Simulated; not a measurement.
## Guessed and relaxed cells of Ba2ZnTe3

The cell of Ba2ZnTe3 is invented: species swapped into a database cell of Nd2Al3Ga (R-3m, No. 166), with Ba on the Nd sites, Te on the Al sites and Zn on the Ga sites. The dimensions are guesses.

start.cif

```cif
data_structure
_symmetry_space_group_name_H-M 'R-3m:H'
_symmetry_Int_Tables_number 166
_cell_length_a 6.5903
_cell_length_b 6.5903
_cell_length_c 16.2437
_cell_angle_alpha 90.000
_cell_angle_beta 90.000
_cell_angle_gamma 120.000
_cell_volume 610.99
loop_
_atom_site_label
_atom_site_type_symbol
_atom_site_symmetry_multiplicity
_atom_site_Wyckoff_symbol
_atom_site_fract_x
_atom_site_fract_y
_atom_site_fract_z
_atom_site_occupancy
Ba1 Ba 6 c 0.33333 0.66667 0.79135 1
Zn1 Zn 3 b 0.66667 0.33333 0.83333 1
Te1 Te 9 e 0.00000 0.50000 0.00000 1
```

Computed with DFT PBE, scalar-relativistic, plane waves, PAW. Cutoff 420 eV, Gaussian smearing, Γ-centred meshes. Cell and atoms relax on a converged mesh. In metals the finer mesh still leaves noise of several meV/atom or more. The steps can't lower the symmetry of their start. No spin polarisation.

end.cif

```cif
data_structure
_symmetry_space_group_name_H-M 'R-3m:H'
_symmetry_Int_Tables_number 166
_cell_length_a 7.8950
_cell_length_b 7.8950
_cell_length_c 12.2816
_cell_angle_alpha 90.000
_cell_angle_beta 90.000
_cell_angle_gamma 120.000
_cell_volume 662.97
loop_
_atom_site_label
_atom_site_type_symbol
_atom_site_symmetry_multiplicity
_atom_site_Wyckoff_symbol
_atom_site_fract_x
_atom_site_fract_y
_atom_site_fract_z
_atom_site_occupancy
Ba1 Ba 6 c 0.33333 0.66667 0.81124 1
Zn1 Zn 3 b 0.33333 0.66667 0.16667 1
Te1 Te 9 e 0.00000 0.50000 0.00000 1
```

The symmetry stays R-3m (No. 166). The volume per atom grows by 8.5 %, from 33.9 to 36.8 Å³. The shortest distance goes from 3.30 Å (Te–Te) to 3.06 Å (Zn–Te). The ratio c/a of the conventional cell changes by a factor of 0.63. 

* Volume per atom: 36.83 Å³
* Density: 5.43 g/cm³
* Energy over the elements: −0.83 eV/atom
* Gap on the 6×6×6 mesh of the 6-atom cell: 0 eV (a metal)

Energies over the elements count from the elements' standard structures at the same level, with no fitted energy shifts.

The last run used Gaussian smearing of 0.10 eV. Spin–orbit coupling, which can matter for Te, is left out. The reference form of Te is held partly by dispersion forces, which this level lacks. A structure relaxed within its symmetry needn't be a true minimum. In all, the 3 runs took 7.8 min on 1 thread of Arm Neoverse V2 (shared host). Another cell of Ba2ZnTe3 relaxed alike, in P-3m1, lies 0.32 eV/atom lower, so this cell isn't the stable form at this level.
